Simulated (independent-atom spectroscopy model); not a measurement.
# X-ray reflectivity of SrTiO₃ / NiO / SiO₂ / Al₂O₃

Model calculation of the specular X-ray reflectivity by Parratt recursion with Névot-Croce roughness and Henke factors; no beam divergence or background; θ is the grazing angle of incidence, not 2θ. Photon energy 17479.3 eV; layers from the top.

```
 layer  density (g/cm³)  thickness (nm)  roughness of its top (nm)
SrTiO₃             4.35            6.03                       0.14
   NiO             6.45            13.4                       0.42
  SiO₂             2.01            16.7                       0.33
 Al₂O₃             3.95       substrate                       0.57
```

| θ (°) | log₁₀ R |
| --- | --- |
| 0.06 | -0.02 |
| 0.07 | -0.02 |
| 0.08 | -0.03 |
| 0.09 | -0.03 |
| 0.1 | -0.04 |
| 0.11 | -0.04 |
| 0.12 | -0.05 |
| 0.13 | -0.06 |
| 0.14 | -0.08 |
| 0.15 | -0.13 |
| 0.16 | -0.23 |
| 0.17 | -0.38 |
| 0.18 | -0.63 |
| 0.19 | -1.04 |
| 0.2 | -1.40 |
| 0.21 | -1.39 |
| 0.22 | -1.46 |
| 0.23 | -1.80 |
| 0.24 | -2.55 |
| 0.25 | -3.63 |
| 0.26 | -2.78 |
| 0.27 | -2.38 |
| 0.28 | -2.02 |
| 0.29 | -1.77 |
| 0.3 | -1.67 |
| 0.31 | -1.72 |
| 0.32 | -1.94 |
| 0.33 | -2.40 |
| 0.34 | -3.32 |
| 0.35 | -3.10 |
| 0.36 | -2.65 |
| 0.37 | -2.53 |
| 0.38 | -2.50 |
| 0.39 | -2.43 |
| 0.4 | -2.34 |
| 0.41 | -2.32 |
| 0.42 | -2.41 |
| 0.43 | -2.67 |
| 0.44 | -3.18 |
| 0.45 | -4.36 |
| 0.46 | -3.79 |
| 0.47 | -3.34 |
| 0.48 | -3.26 |
| 0.49 | -3.30 |
| 0.5 | -3.34 |
| 0.51 | -3.34 |
| 0.52 | -3.41 |
| 0.53 | -3.64 |
| 0.54 | -4.00 |
| 0.55 | -3.85 |
| 0.56 | -3.45 |
| 0.57 | -3.25 |
| 0.58 | -3.20 |
| 0.59 | -3.27 |
| 0.6 | -3.40 |
| 0.61 | -3.54 |
| 0.62 | -3.67 |
| 0.63 | -3.86 |
| 0.64 | -4.29 |
| 0.65 | -4.73 |

The reflectivity stays below one half from 0.17° on. Away from its ends the grid shows 4 minima deeper than 0.02 in log₁₀ R, and log₁₀ R is -4.7 at 0.65°.
